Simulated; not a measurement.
Mo$_{2}$CO$_{2}$:
```yaml
crystal:
  lattice:
    - [3.09370, 0.00000, 0.00000]
    - [-1.54685, 2.67922, 0.00000]
    - [0.00000, 0.00000, 35.00000]
  atoms:
    - { symbol: O, position: [0.33333, 0.66667, 0.43618] }
    - { symbol: Mo, position: [0.66667, 0.33333, 0.46810] }
    - { symbol: C, position: [0.00000, 0.00000, 0.50000] }
    - { symbol: Mo, position: [0.33333, 0.66667, 0.53190] }
    - { symbol: O, position: [0.66667, 0.33333, 0.56382] }
```
Free-standing layer in the xy plane with vacuum along z and no interaction between images.

Relaxed with PBE.

### Question
All from plane-wave PAW PBE, unless another level is named. Give the highest zone-centre frequency.

### Answer
731 cm⁻¹.

### Question
What about the dynamical stability at Γ?

### Answer
no clearly imaginary mode.

Space group P-3m1 (M2XT2 MXene (fcc sites)-type). The layer was typed in or built on a layer type; whether it exists free-standing was not checked. The cell was relaxed with PBE under the symmetry of its start. No spin polarisation was allowed. No Hubbard U is applied. As this level gives no gap, phonon frequencies hold no LO–TO term and depend on the k-mesh and smearing (Fermi–Dirac, 0.1 eV here).

Potentials: the later of the program's two PAW sets.
